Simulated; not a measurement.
TiO2:
```yaml
crystal:
  lattice:
    - [4.49842, 0.00000, 0.00000]
    - [0.00000, 5.43981, 0.00000]
    - [0.00000, 0.00000, 4.84116]
  atoms:
    - { symbol: Ti, position: [0.50000, 0.67403, 0.75000] }
    - { symbol: Ti, position: [0.50000, 0.32597, 0.25000] }
    - { symbol: Ti, position: [0.00000, 0.82597, 0.25000] }
    - { symbol: Ti, position: [0.00000, 0.17403, 0.75000] }
    - { symbol: O, position: [0.72844, 0.61768, 0.08143] }
    - { symbol: O, position: [0.27156, 0.38232, 0.91857] }
    - { symbol: O, position: [0.77156, 0.88232, 0.58143] }
    - { symbol: O, position: [0.22844, 0.11768, 0.41857] }
    - { symbol: O, position: [0.22844, 0.88232, 0.91857] }
    - { symbol: O, position: [0.77156, 0.11768, 0.08143] }
    - { symbol: O, position: [0.27156, 0.61768, 0.41857] }
    - { symbol: O, position: [0.72844, 0.38232, 0.58143] }
```

x, y and z are the axes in which the lattice vectors are written.

Give the high-frequency dielectric tensor and the Born effective charge tensors of the independent atoms from DFPT, the unnamed program at the LDA level (PAW).


ε∞:
```
8.09  0.00  0.00
0.00  6.66  0.00
0.00  0.00  7.66
```
Z* of atom 1 (Ti), rows: field, columns: displacement, in e:
```
 6.76   0.00  -0.35
 0.00   5.51   0.00
-0.14   0.00   6.59
```
Z* of atom 5 (O), rows: field, columns: displacement, in e:
```
-3.38  -1.51  -1.56
-1.27  -2.75  -0.07
-1.35   0.00  -3.29
```


Space group Pbcn. This is a known high-pressure phase of the composition, computed here at zero pressure and temperature. The LDA relaxation kept the symmetry of its start; of distortions, only those at the zone centre were tested. The run is not spin-polarised.

Potentials: the later of the program's two PAW sets.
